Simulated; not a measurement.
A run. Input:

Input:
```yaml
crystal:
  lattice:
    - [0.0, 2.8478860588, 2.8478860588]
    - [2.8478860588, 0.0, 2.8478860588]
    - [2.8478860588, 2.8478860588, 0.0]
  atoms:
    - { symbol: Ca, position: [0.0, 0.0, 0.0] }
    - { symbol: S, position: [0.5, 0.5, 0.5] }
kpoints:
  mp_grid: { grid: [8, 8, 8] }
hamiltonian:
  xc: r2scan
  pseudopotentials: { kind: paw }
scf:
  occupations: { method: fixed }
checkpoint: { read: static.run }
output: { bader: true, populations: true }
```

Output (shortened):

```
Pseudopotentials: kind: paw
Pseudopotential: Ca, paw, valence charge 10
Pseudopotential: S, paw, valence charge 6
Functional definition: r2SCAN
Crystal: 2 atoms, lattice volume = 46.195 Å³
Basis set: ecut = 500 eV, 1211 PW (Γ), exchange–correlation on 120×120×120 points (64 copies of the dense FFT grid, shifted against one another)
Bands: 12, of which v1, the nominal top of the filled ones, is band 8 counted from 1 (7 counted from 0)
Symmetry: 48 space group operations
Space group: Fm-3m (ITA 225), of the structure as read, at distance tolerance 3.6e-5 Å
k-points: 29 of 512
PAW frozen core: Ca, regenerated for the run's functional
PAW frozen core: S, regenerated for the run's functional
Initial density: read from a saved state, or passed on in memory by an earlier SCF of this step, an earlier step, the calling program or the single point that …
Stability of the state it starts from, as read at its close in the unpolarized treatment …
Initial wavefunctions: pseudopotential atomic-orbital guess
Eigensolver: davidson
Functional: x = r2scan, c = r2scan; τ floored in thin density (d = 2e-4 eV/Å³)
iter 1 solved again at ethr=1.29e-7 eV; its pass at ethr=3.10e-3 eV (dr2=2.06e-5 eV) is discarded
SCF iter   1: F=—  HF=-2732.411438 eV  |F-HF|=—  |Δ(HF+E_count)|=         —  Δρ=1.14e-6  dr2=6.87e-10  dr2_τ=9.60e-11  ethr=1.29e-7  ⟨swp⟩=3.0  Hψ=2927  notcnv=0  defer=53
all-band conjugate gradients solve this SCF's bands
preconditioner: auto → none
SCF iter   2: F=-2732.411438 eV  HF=-2732.411438 eV  |F-HF|=4.49e-10  |Δ(HF+E_count)|=   3.86e-8  Δρ=9.21e-7  dr2=5.01e-10  dr2_τ=1.13e-10  ethr=4.30e-12  ⟨swp⟩=7.8  Hψ=2165  notcnv=0
SCF 1 converged in 2 iterations: F = -2732.411438 eV  dr2 = 5.01e-10
SCF converged after 2 iterations
Free energy (F): -2732.411438 eV
Harris-Foulkes:  -2732.411438 eV  (|F-HF|=4.49e-10)
Internal energy: -2732.411438 eV  (E = F + TS)
E sigma→0 (E₀):  -2732.411438 eV
Fermi energy:    5.723751 eV
--- Per-component energies (eV) ---
  E_band       = -146.410821
  E_kinetic    = 386.132514
  E_local      = -821.760385  (includes V_loc(G=0)·N_el)
  E_nonlocal   = 91.024426
  E_hartree    = 269.460136
  E_xc         = -230.162501
  E_vxc        = -290.480244  (∫ρ·V_xc dr)
  E_paw        = -1473.279805  (= ΣΔE_a)
  E_vpaw       = -66.304002  (= ΣTr[D̂ρ^β])
  E_aug_tail   = -0.000003  (compensation charges beyond the density's cutoff)
  E_vtau       = 16.056210  (kinetic-family band-sum trace: ∫τ·v_τ [+ j·A + Jᵃ·Aᵃ] dr)
  E_ewald      = -953.495388
  E_core_change = -0.330432  (= ΣΔE_core)
  E_smearing   =  0.000000  (= −TS)
  E_closure    = 0.000000  (closes the sum)
  Σ components = -2732.411438   (vs F -2732.411438, Δ=0.00e0)
  [band-id]    e_kinetic+e_local+e_nonlocal+2·e_hartree+e_vxc+e_vpaw+e_augmentation_tail+e_vtau = -146.411211   (vs E_band -146.410821, Δ=-3.91e-4)
--- Band table (eV; the first three rows and the last of 29) ---
  k-point 0: bands = ["-35.0108", "-15.1074", "-15.1074", "-15.1074", "-6.0669", "5.7238", "5.7238", "5.7238", "10.3847", "10.3847", "10.3847", "10.6487"]
  k-point 1: bands = ["-35.0091", "-15.1329", "-15.1092", "-15.1092", "-5.9567", "5.0856", "5.5038", "5.5038", "10.4123", "10.6221", "10.6221", "11.3759"]
  k-point 2: bands = ["-35.0052", "-15.1934", "-15.1135", "-15.1135", "-5.6774", "3.9179", "5.0630", "5.0630", "10.5478", "11.2269", "11.2269", "12.4827"]
  k-point 28: bands = ["-34.9961", "-15.1916", "-15.1916", "-15.1664", "-5.3092", "3.9220", "3.9220", "4.1713", "11.0709", "11.0709", "12.3551", "12.7912"]
  band table: 12 of 12 bands, residual norms ≤ 1.0e-3 eV
--- Löwdin populations: 2 sites ---
  site symbol       q [e]
     0     Ca      8.4197
     1      S      7.3259
  spilling = 0.015901 (of n_electrons = 16.000000)
--- Bader charges: 2 sites ---
  site symbol  charge [e]  shift [e]
     0     Ca      1.5209     0.0002
     1      S     -1.5209     0.0002
  shift: an alarm, by how much a part of what the PAW files miss would move the charge. Where it is large, compare
  with a run on PAW files of another source; a small one proves nothing
  estimated error of the sums over rays = 1.9e-4 e
```

Cost: very roughly 15 core-seconds on shared cores.

The r²SCAN relaxation kept the symmetry of its start; phonons on a q-mesh show no instability.

Potentials: the later of the program's two PAW sets.

The program is a plane-wave DFT code.
